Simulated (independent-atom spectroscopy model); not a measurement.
**X-ray reflectivity of AlAs / CdTe / HfO₂ / SiC**

Simulated: specular X-ray reflectivity by Parratt recursion with Névot-Croce roughness and Henke factors; no beam divergence or background; θ is the grazing angle of incidence, not 2θ. Photon energy 8047.8 eV; layers from the top.

```tsv
layer	density (g/cm³)	thickness (nm)	roughness of its top (nm)
AlAs	3.52	8.77	0.86
CdTe	5.16	14	0.97
HfO₂	9.27	3.75	0.26
SiC	3.21	substrate	0.65
```

(θ (°), log₁₀ R): (0.090, -0.01), (0.130, -0.02), (0.170, -0.03), (0.210, -0.04), (0.250, -0.08), (0.290, -0.25), (0.330, -1.58), (0.370, -1.27), (0.410, -1.73), (0.450, -1.60), (0.490, -1.32), (0.530, -1.64), (0.570, -2.66), (0.610, -2.02), (0.650, -1.81), (0.690, -2.07), (0.730, -2.64), (0.770, -2.61), (0.810, -2.49), (0.850, -2.75), (0.890, -3.26), (0.930, -3.09), (0.970, -2.96), (1.010, -3.20), (1.050, -3.98), (1.090, -4.60), (1.130, -3.94), (1.170, -4.01), (1.210, -4.45), (1.250, -5.02), (1.290, -5.76), (1.330, -5.32), (1.370, -4.54), (1.410, -4.34), (1.450, -4.50), (1.490, -4.75), (1.530, -4.48), (1.570, -4.26), (1.610, -4.27), (1.650, -4.44), (1.690, -4.53), (1.730, -4.46), (1.770, -4.44), (1.810, -4.55), (1.850, -4.68), (1.890, -4.71), (1.930, -4.71), (1.970, -4.80), (2.010, -4.95), (2.050, -5.08), (2.090, -5.13), (2.130, -5.17), (2.170, -5.27), (2.210, -5.41), (2.250, -5.51), (2.290, -5.55), (2.330, -5.58), (2.370, -5.64), (2.410, -5.70), (2.450, -5.73)

The reflectivity stays below one half from 0.33° on. Away from its ends the grid shows 9 minima deeper than 0.02 in log₁₀ R, and log₁₀ R is -5.7 at 2.45°.
